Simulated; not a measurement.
**Calculated with an electronic-structure code: MnCO3, single run**

The command:

```bash
dft run input.yaml --threads 1 --pin off --max-ram 2560MiB --backend cpu --events-out ev --progress --plain --runs-dir out
```

input.yaml:

```yaml
crystal:
  lattice:
    - [4.79444209, 0.0, 0.0]
    - [-2.39722054, 4.15211165, 0.0]
    - [0.0, -2.7680704, 5.12958404]
  atoms:
    - { symbol: Mn, position: [0.0, 0.0, 0.0] }
    - { symbol: Mn, position: [0.5, 0.0, 0.5] }
    - { symbol: C, position: [0.25, 0.5, 0.75] }
    - { symbol: C, position: [0.75, 0.5, 0.25] }
    - { symbol: O, position: [0.5266, 0.5, 0.75] }
    - { symbol: O, position: [0.25, 0.7766, 0.75] }
    - { symbol: O, position: [0.9734, 0.2234, 0.75] }
    - { symbol: O, position: [0.4734, 0.5, 0.25] }
    - { symbol: O, position: [0.75, 0.2234, 0.25] }
    - { symbol: O, position: [0.0266, 0.7766, 0.25] }
  symmetry: { tolerance: 0.0003 }
kpoints:
  mp_grid: { grid: [5, 5, 5], shift: [0.5, 0.5, 0.5] }
magnetization:
  spin_polarized: false
scf:
  occupations: { method: tetrahedron }
  mixing: { preconditioner: kerker }
hamiltonian:
  pseudopotentials: { kind: paw }
  xc: r2scan
basis:
  ecutwfc: 420
output:
  forces: true
  stress: true
  eigenvalues: true
```

Origin of the cell: a known structure type with other elements, at an estimated volume, so it need not be a known compound.

Output (shortened):

```
Warning: output.forces, output.stress, relax.cell or npt_langevin: where a Kohn–Sham band that disperses or a degenerate level is filled in part under the method tetrahedron, the forces or th […]
Warning: crystal.lattice misses the space group found at crystal.symmetry.tolerance 3.0e-4 in a digit that the deck types, which is why this is a warning: making the lattice exact moves one o […]
Warning: basis.ecutwfc = 420 eV is below the records' recommended 500 eV, and the density's cutoff is lower with it unless basis.ecutrho_ratio is high enough to keep the records' density cuto […]
Warning: crystal.symmetry: narrowed to the stabiliser of the k-point mesh — unitary ops 12 → 4; excluded 8 operations that carry a point of the 5×5×5 mesh (shift [0.5, 0.5, 0.5]) off the mesh […]
Pseudopotentials: kind: paw
Pseudopotential: Mn, paw, valence charge 15, recommended cutoff 500 eV (meta_gga), Mn.paw
Pseudopotential: C, paw, valence charge 4, recommended cutoff 500 eV (meta_gga), C.paw
Pseudopotential: O, paw, valence charge 6, recommended cutoff 500 eV (meta_gga), O.paw
Functional definition: r2SCAN
  exchange = r2scan_x(k0 = k0, k1 = k1, a1 = a1)
  correlation = r2scan_c
[… 14 lines left out …]
Initial density: superposition of atomic densities (neutral atoms: chi_scale 0, normalization atom), corrected by the library's trained network
Functional: x = r2scan, c = r2scan; τ floored in thin density (d = 2e-4 eV/Å³)
SCF iter   1: F=—  HF=-11717.061396 eV  Δρ=1.93e-2  dr2=1.96e-1  dr2_τ=9.09e-1  defer=33
SCF iter   2: F=—  HF=-11717.308241 eV  Δρ=9.95e-3  dr2=3.65e-2  dr2_τ=5.12e-3  defer=97
SCF iter   3: F=—  HF=-11717.309435 eV  Δρ=8.96e-3  dr2=2.00e-2  dr2_τ=1.48e-3  defer=97
SCF iter   4: F=—  HF=-11717.311283 eV  Δρ=2.56e-3  dr2=2.09e-3  dr2_τ=2.51e-4  defer=97
SCF iter   5: F=—  HF=-11717.311941 eV  Δρ=3.02e-3  dr2=2.08e-3  dr2_τ=7.67e-5  defer=97
SCF iter   6: F=—  HF=-11717.312608 eV  Δρ=1.63e-3  dr2=6.14e-4  dr2_τ=2.52e-5  defer=97
SCF iter   7: F=—  HF=-11717.313020 eV  Δρ=1.02e-3  dr2=2.70e-4  dr2_τ=1.21e-5  defer=97
SCF iter   8: F=—  HF=-11717.312997 eV  Δρ=4.33e-4  dr2=5.96e-5  dr2_τ=2.92e-6  defer=97
SCF iter   9: F=—  HF=-11717.313017 eV  Δρ=1.21e-4  dr2=3.87e-6  dr2_τ=2.00e-7  defer=97
SCF iter  10: F=—  HF=-11717.313023 eV  Δρ=9.22e-5  dr2=2.19e-6  dr2_τ=9.56e-8  defer=97
SCF iter  11: F=—  HF=-11717.313022 eV  Δρ=3.43e-5  dr2=3.05e-7  dr2_τ=1.68e-8  defer=97
SCF iter  12: F=-11717.313021 eV  HF=-11717.313021 eV  Δρ=1.38e-5  dr2=5.72e-8  dr2_τ=4.21e-9
SCF 1 converged in 12 iterations: F = -11717.313021 eV  dr2 = 5.72e-8
SCF converged after 12 iterations
Stability not checked: this state was not tested for a lower state beside it, because cold or Methfessel-Paxton smearing, or corrected tetrahedra, fill the levels in a way that the test cannot read (fill_not_monotonic; […]
Free energy (F): -11717.313021 eV
Harris-Foulkes:  -11717.313021 eV  (|F-HF|=2.66e-9)
Internal energy: -11717.308100 eV  (E = F + TS)
E sigma→0 (E₀):  -11717.313021 eV
Entropy (-TS):   -0.004922 eV (-0.492 meV/atom)
Fermi energy:    8.320179 eV
--- Per-component energies (eV) ---
  E_band       = -823.632123
  E_kinetic    = 1827.397656
  E_local      = -6960.130803  (includes V_loc(G=0)·N_el)
  E_nonlocal   = 834.735722
  E_hartree    = 2672.690617
  E_xc         = -739.428997
  E_vxc        = -1067.270734  (∫ρ·V_xc dr)
  E_paw        = -3788.013930  (= ΣΔE_a)
  E_vpaw       = -873.396010  (= ΣTr[D̂ρ^β])
  E_aug_tail   = 0.014653  (compensation charges beyond the density's cutoff)
  E_vtau       = 69.638268  (kinetic-family band-sum trace: ∫τ·v_τ [+ j·A + Jᵃ·Aᵃ] dr)
  E_ewald      = -5563.765739
  E_core_change = -0.807279  (= ΣΔE_core)
  E_smearing   = -0.004922  (= −TS)
  Σ components = -11717.313021   (vs F -11717.313021, Δ=0.00e0)
--- Forces (eV/Å), atoms counted from 1 ---
  atom   1  Mn    -0.000000     0.000000    -0.000000
  atom   2  Mn     0.000000     0.000000     0.000000
  atom   3  C     -0.002291    -0.003968     0.000000
  atom   4  C      0.002291     0.003968    -0.000000
  atom   5  O     -1.223313     0.001796     0.004012
  atom   6  O      0.613212    -1.058522    -0.004011
  atom   7  O      0.616896     1.068495    -0.000000
  atom   8  O      1.223313    -0.001796    -0.004012
  atom   9  O     -0.613212     1.058522     0.004011
  atom  10  O     -0.616896    -1.068495     0.000000
  max |Σ_I F_I| component: 2.22e-16 eV/Å
--- Stress (GPa, compression-positive) ---
      -28.454856      -0.015841       0.002915
       -0.015841     -28.473148      -0.001678
        0.002914      -0.001678     -17.205887
  P = ⅓ Tr σ = -24.7113 GPa (-247.113 kbar)
```

Caveats: forces and stress under tetrahedra may miss the slope of the energy; no spin polarisation, so a magnetic state may lie lower; the cutoff lies below the datasets' advice; the k mesh is coarse if the cell is a metal; the k mesh keeps only part of the crystal's symmetry.

The run took 12 s on 1 thread of Intel(R) Xeon(R) 6975P-C (Granite Rapids), with other jobs on the host, peak memory 0.69 GiB, from the program's own first density.
